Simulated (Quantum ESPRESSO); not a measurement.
```xyz
5
Lattice="3.6193 0.0000 0.0000 -1.8096 3.1344 0.0000 0.0000 0.0000 5.4993" Properties=species:S:1:pos:R:3 pbc="T T T"
Mg     0.0000     0.0000     0.2737
H      1.8096     1.0448     3.0235
H      0.0000     2.0896     2.1567
S      1.8096     1.0448     4.3650
O      0.0000     2.0896     1.1796
```
The cell was made here from a computed Materials Project entry: one of 2 O replaced by S, cell and atoms relaxed (PBE without dispersion, pw.x of a modified build of Quantum ESPRESSO, symmetry kept). The parent is Mg(HO)2 in P-3m1; whether this form has been observed was not checked. The swapped cell is a model, not a known phase. Stability against distortions was not tested.

A lattice sum over point charges, one formal value an element (Mg +2, H +1, O -2, S -2), with no Sternheimer factor, costs far less than a self-consistent run. Taken along the main axis of each site's self-consistent tensor, it gives:

```tsv
site	V along that axis, point charges (a.u.)
Mg (atom 1)	0.042
H1 (atom 2)	-0.262
H2 (atom 3)	-0.664
S (atom 4)	0.130
O (atom 5)	0.275
```

How do the values of the PAW reconstruction of the field gradient on a scalar-relativistic PBE ground state (Quantum ESPRESSO, JTH datasets) compare?


```csv
site,"Vzz, PAW (a.u.)",PAW over point charges
Mg,0.063,1.5
H1,0.229,-0.9
H2,0.421,-0.6
S,2.036,16
O,1.118,4.1
```
Along that axis the sign differs on H1, H2.  Cores are frozen. Against all-electron runs on small test molecules, this scheme's |Vzz| missed by −3 to +1 % on H, −3 % on S, −2 to +6 % on O. Mg had no test against all-electron runs.
